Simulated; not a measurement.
ZnO:
```cif
data_O2Zn2
_chemical_formula_sum 'Zn2 O2'
_space_group_name_H-M_alt 'P4/nmm :1'
_space_group_IT_number 129
_space_group_name_Hall 'P 4ab 2ab -1ab'
_cell_length_a 3.91109
_cell_length_b 3.91109
_cell_length_c 3.41501
_cell_angle_alpha 90.000
_cell_angle_beta 90.000
_cell_angle_gamma 90.000
loop_
_space_group_symop_operation_xyz
  'x, y, z'
  '-y+1/2, x+1/2, z'
  '-x, -y, z'
  'y+1/2, -x+1/2, z'
  'x+1/2, -y+1/2, -z'
  '-y, -x, -z'
  '-x+1/2, y+1/2, -z'
  'y, x, -z'
  '-x+1/2, -y+1/2, -z'
  'y, -x, -z'
  'x+1/2, y+1/2, -z'
  '-y, x, -z'
  '-x, y, z'
  'y+1/2, x+1/2, z'
  'x, -y, z'
  '-y+1/2, -x+1/2, z'
loop_
_atom_site_label
_atom_site_type_symbol
_atom_site_symmetry_multiplicity
_atom_site_Wyckoff_symbol
_atom_site_fract_x
_atom_site_fract_y
_atom_site_fract_z
_atom_site_occupancy
Zn1 Zn 2 c 0.50000 0.00000 0.06085 1
O1 O 2 a 0.00000 0.00000 0.00000 1
```

Relaxed with LDA.

**Question.** Decompose the optical modes at the zone centre into irreducible representations, and say which are infrared and Raman allowed.

**Answer.** Point group 4/mmm: Γ_opt = A1g + A2u + B1g + 2Eg + Eu. Infrared: A2u, Eu. Raman: A1g, B1g, Eg.

**Question.** Assign frequencies (DFPT, plane-wave PAW LDA).

**Answer.** B1g 201i, A1g 56, Eg 206, A2u 209, Eu 445, Eg 588 cm⁻¹.

Subscripts of B labels follow the axes of the standard setting.

A made-up cell: these elements were put on the sites of a structure type; neither database checked (COD, Materials Project) lists it. It is not the phase usual at ambient conditions (space group No. 186). Symmetry was held in the LDA relaxation. At this level the phase is dynamically unstable (imaginary phonons). A crystal of weakly bound layers computed without a dispersion correction: the cell and the soft elastic constants depend strongly on that. As this level gives no gap, phonon frequencies hold no LO–TO term and depend on the k-mesh and smearing (Fermi–Dirac, 0.1 eV here).

Potentials: the earlier of the program's two PAW sets. The files were generated under PBE; for other functionals the program regenerates the frozen cores, and for LDA and PBEsol the local potential too.
